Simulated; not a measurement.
A starting guess for WS2:

```yaml
crystal:
  lattice:
    - [3.18839, 0.00000, 0.00000]
    - [-1.59419, 2.76123, 0.00000]
    - [0.00000, 0.00000, 12.40154]
  atoms:
    - { symbol: W, position: [0.33333, 0.66667, 0.25000] }
    - { symbol: W, position: [0.66667, 0.33333, 0.75000] }
    - { symbol: S, position: [0.33333, 0.66667, 0.62750] }
    - { symbol: S, position: [0.66667, 0.33333, 0.12750] }
    - { symbol: S, position: [0.66667, 0.33333, 0.37250] }
    - { symbol: S, position: [0.33333, 0.66667, 0.87250] }
```

Problem. What pressure and largest force component does DFT-r²SCAN+D4 with PAW potentials find here?

Solution. 2.9 GPa and 0.78 eV/Å.

Problem. Cell and atoms are relaxed under the start's symmetry. What changes?

Solution. The volume grows by 0.2 % and the energy changes by -10 meV/atom; space group P6_3/mmc. Structure at the end of this first relaxation, on a coarse k-mesh:
```yaml
crystal:
  lattice:
    - [3.17171, 0.00000, 0.00000]
    - [-1.58585, 2.74678, 0.00000]
    - [0.00000, 0.00000, 12.55165]
  atoms:
    - { symbol: W, position: [0.33333, 0.66667, 0.25000] }
    - { symbol: W, position: [0.66667, 0.33333, 0.75000] }
    - { symbol: S, position: [0.33333, 0.66667, 0.62567] }
    - { symbol: S, position: [0.66667, 0.33333, 0.12567] }
    - { symbol: S, position: [0.66667, 0.33333, 0.37433] }
    - { symbol: S, position: [0.33333, 0.66667, 0.87433] }
```

The cell was relaxed with r²SCAN+D4 under the symmetry of its start. No spin polarisation was allowed. Spin–orbit coupling is left out wherever it is not named.

Potentials: the later of the program's two PAW sets.
